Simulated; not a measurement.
input.yaml

```yaml
crystal:
  lattice:
    - [0.0, 2.6836128, 2.6836128]
    - [2.6836128, 0.0, 2.6836128]
    - [2.6836128, 2.6836128, 0.0]
  atoms:
    - { symbol: Be, position: [0.75, 0.75, 0.75] }
    - { symbol: Be, position: [0.25, 0.25, 0.25] }
    - { symbol: Si, position: [0.0, 0.0, 0.0] }
basis:
  ecutwfc: 500
kpoints:
  mp_grid: { grid: [14, 14, 14] }
hamiltonian:
  xc: r2scan
scf:
  occupations: { method: gaussian, width: 0.1 }
output:
  forces: true
  stress: true
  eigenvalues: true
```

It can be run as
```bash
dft run input.yaml --threads 1 --pin off --backend cpu --events-out ev --progress --plain --runs-dir out  # memory cap (--max-ram) not shown
```

Theory: DFT r2SCAN, scalar-relativistic, plane waves, PAW.

From the run's log, abridged:

```
Pseudopotentials: kind: paw
Pseudopotential: Be, paw, valence charge 2, recommended cutoff 500 eV (meta_gga)
Pseudopotential: Si, paw, valence charge 4, recommended cutoff 500 eV (meta_gga)
Functional definition: r2SCAN
Crystal: 3 atoms, lattice volume = 38.654 Å³
Basis set: ecut = 500 eV, 941 PW (Γ), exchange–correlation on 120×120×120 points (64 copies of the dense FFT grid, shifted against one another)
Bands: 8, of which v1, the nominal top of the filled ones, is band 4 counted from 1 (3 counted from 0)
Symmetry: 48 space group operations
Space group: Fm-3m (ITA 225), of the structure as read, at distance tolerance 3.4e-5 Å
k-points: 104 of 2744
Initial density: superposition of atomic densities (neutral atoms: chi_scale 0, normalization atom), corrected by the library's trained network
Initial wavefunctions: pseudopotential atomic-orbital guess
Functional: x = r2scan, c = r2scan; τ floored in thin density (d = 2e-4 eV/Å³)
SCF iter   1: F=—  HF=-824.905030 eV  |F-HF|=—  |Δ(HF+E_count)|=         —  Δρ=3.33e-3  dr2=4.10e-3  dr2_τ=3.94e-2  ethr=1.77e-3  ⟨swp⟩=5.9  Hψ=7038  notcnv=0
SCF iter   2: F=—  HF=-824.960904 eV  |F-HF|=—  |Δ(HF+E_count)|=   5.59e-2  Δρ=2.11e-3  dr2=1.42e-3  dr2_τ=1.05e-5  ethr=5.13e-5  ⟨swp⟩=2.0  Hψ=2494  notcnv=0  defer=2
SCF iter   3: F=—  HF=-824.960987 eV  |F-HF|=—  |Δ(HF+E_count)|=   8.31e-5  Δρ=4.05e-4  dr2=8.19e-5  dr2_τ=2.51e-6  ethr=1.77e-5  ⟨swp⟩=2.0  Hψ=1249  notcnv=0  defer=2
SCF iter   4: F=—  HF=-824.961025 eV  |F-HF|=—  |Δ(HF+E_count)|=   3.83e-5  Δρ=1.04e-4  dr2=3.25e-6  dr2_τ=9.41e-8  ethr=1.02e-6  ⟨swp⟩=2.3  Hψ=1224  notcnv=0  defer=2
SCF iter   5: F=—  HF=-824.961031 eV  |F-HF|=—  |Δ(HF+E_count)|=   5.72e-6  Δρ=3.69e-5  dr2=3.90e-7  dr2_τ=8.98e-9  ethr=4.06e-8  ⟨swp⟩=2.0  Hψ=1175  notcnv=0  defer=2
SCF iter   6: F=-824.961032 eV  HF=-824.961032 eV  |F-HF|=1.06e-10  |Δ(HF+E_count)|=   7.75e-7  Δρ=1.40e-6  dr2=1.20e-9  dr2_τ=1.18e-11  ethr=1.25e-9  ⟨swp⟩=6.1  Hψ=4574  notcnv=0
SCF 1 converged in 6 iterations: F = -824.961032 eV  dr2 = 1.20e-9
SCF converged after 6 iterations
Free energy (F): -824.961032 eV
Harris-Foulkes:  -824.961032 eV  (|F-HF|=1.06e-10)
Internal energy: -824.958994 eV  (E = F + TS)
E sigma→0 (E₀):  -824.960013 eV
Entropy (-TS):   -0.002038 eV (-0.679 meV/atom)
Fermi energy:    6.974104 eV
--- Per-component energies (eV) ---
  E_band       = 11.545234
  E_kinetic    = 77.535583
  E_local      = -20.312421  (includes V_loc(G=0)·N_el)
  E_nonlocal   = 33.389791
  E_hartree    = 7.169426
  E_xc         = -87.640052
  E_vxc        = -92.014830  (∫ρ·V_xc dr)
  E_paw        = -641.274451  (= ΣΔE_a)
  E_vpaw       = -5.041859  (= ΣTr[D̂ρ^β])
  E_aug_tail   = 0.000004  (compensation charges beyond the density's cutoff)
  E_vtau       = 3.650270  (kinetic-family band-sum trace: ∫τ·v_τ [+ j·A + Jᵃ·Aᵃ] dr)
  E_ewald      = -193.726388
  E_core_change = -0.100487  (= ΣΔE_core)
  E_smearing   = -0.002038  (= −TS)
--- Forces (eV/Å), atoms counted from 1 ---
  atom   1  Be     0.00000000     0.00000000     0.00000000
  atom   2  Be     0.00000000     0.00000000     0.00000000
  atom   3  Si     0.00000000     0.00000000     0.00000000
--- Stress (GPa, compression-positive) ---
       -4.395512       0.000000       0.000000
        0.000000      -4.395512       0.000000
        0.000000       0.000000      -4.395512
  P = ⅓ Tr σ = -4.3955 GPa (-43.955 kbar)
--- Band table (eV; the first three rows and the last of 104) ---
  k-point 0: bands = ["-5.4959", "7.5200", "7.5200", "7.5200", "7.7111", "7.7111", "7.7111", "13.2541"]
  k-point 1: bands = ["-5.4273", "6.2714", "7.0328", "7.0328", "8.2322", "8.2322", "8.6439", "13.4531"]
  k-point 2: bands = ["-5.2227", "4.8153", "6.5447", "6.5447", "8.7561", "8.7561", "9.2249", "13.4163"]
  k-point 103: bands = ["-1.8004", "0.9607", "1.4867", "1.9195", "9.6430", "10.9948", "11.2576", "13.0276"]
```

The calculation finished and met its thresholds.

Time and hardware: the r2SCAN single point behind this (3 atoms in its input) took 2.4 s of wall time on one thread (processor not recorded). The program was a development build.
